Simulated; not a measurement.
Ge2H:
```xyz
6
Lattice="4.0665 0.0000 0.0000 -2.0332 3.5217 0.0000 0.0000 0.0000 41.0000" Properties=species:S:1:pos:R:3 pbc="T T F"
Ge     2.0332     1.1739    18.4776
Ge     0.0000     0.0000    19.2648
Ge     0.0000     0.0000    21.7352
Ge     0.0000     2.3478    22.5224
H      2.0332     1.1739    16.9200
H      0.0000     2.3478    24.0800
```
Free-standing layer in the xy plane with vacuum along z and no interaction between images.

Relaxed with PBE. Special points in fractions of this cell's reciprocal vectors: Γ (0.000, 0.000, 0.000); M (0.500, 0.000, 0.000); K (0.333, 0.333, 0.000).

List the band energies nearest the valence-band maximum at these points for PBE in a plane-wave PAW code.

In eV from the valence-band maximum; about four levels below and three above (degenerate sets whole), none deeper than 8.9 eV; points with the same levels are listed once.

```json
[
 {"k": "Γ", "below": "-0.71 -0.71 0.00 0.00", "above": "0.59 0.81 3.24"},
 {"k": "M", "below": "-3.43 -2.24 -2.08 -1.40", "above": "1.46 1.50 2.52"},
 {"k": "K", "below": "-3.90 -3.90 -3.04 -3.04 -2.10", "above": "3.04 3.23 3.23"}
]
```

Space group P-3m1 (diamond (111) sheet of 2 bilayers). The layer was typed in or built on a layer type; whether it exists free-standing was not checked. The PBE relaxation kept the symmetry of its start; whether a distortion lowers the energy is not shown. Scalar-relativistic: spin–orbit coupling is off unless named, which matters more the heavier the elements.

Potentials: the later of the program's two PAW sets.
